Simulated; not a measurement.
Computed with an electronic-structure code (plane waves, PAW, 600 eV cutoff): PBE, scalar-relativistic, no spin polarisation, Γ-centred 10×10×8 mesh, 0.05 eV Gaussian smearing. The datasets are the program's generated set soft_2.

A crystal of composition XSn, relaxed at this level of theory, gives this pattern between 10° and 80°.

Cu Kα1 powder pattern (kinematic, no thermal factors).
| 2θ (°) | relative intensity |
| --- | --- |
| 19.27 | 6 |
| 23.10 | 8 |
| 30.25 | 100 |
| 32.89 | 40 |
| 38.40 | 5 |
| 39.10 | 13 |
| 45.91 | 3 |
| 47.21 | 15 |
| 51.44 | 2 |
| 52.00 | 23 |
| 53.19 | 2 |
| 57.10 | 34 |
| 62.91 | 13 |
| 65.43 | 11 |
| 67.96 | 2 |
| 68.98 | 5 |
| 77.14 | 7 |
| 78.56 | 7 |

Q: Which lattice and cell does the pattern come from?

A: Tetragonal, space group P4/mmm (No. 123), a = 3.848 Å, b = 3.848 Å, c = 4.603 Å, α = 90.00°, β = 90.00°, γ = 90.00°. The line positions fix the lattice at most, not the space group, and lines under 1 % of the strongest aren't listed; this is the group of the computed cell.

The calculation on XSn, where X is one element, gave:

```yaml
Band_gap: zero (metallic)
Density_of_states_at_the_Fermi_level: 0.82 states/(eV·atom)
Bader_charges: X 1.21; Sn -1.21 e
f_electrons_orthogonalised_atomic_orbitals: X 0.44
Formation_energy_from_the_elements_0_K_uncorrected: -0.64 eV/atom (from white tin)
Bulk_modulus_Birch–Murnaghan: 43 GPa
Pressure_derivative_B0′: 3.6
```

Sites: X on 1a, Sn on 1d.

Q: Which element is X?
A. Ra
B. Ac
C. Fr
D. Th

A: B. X is Ac, so the compound is AcSn.

This is a trial structure made by placing the elements on a prototype's sites, so it needn't be the stable form.

These numbers lack spin–orbit coupling.

Wall-clock times with 2 atoms in the input, where recorded: PBE fixed-volume relaxation (7 runs), 61 s to 1.9 min each; PBE single point, 1.7 min. They ran on 2 threads (processor not recorded). Each time covers all that its run computed. The program was a development build.
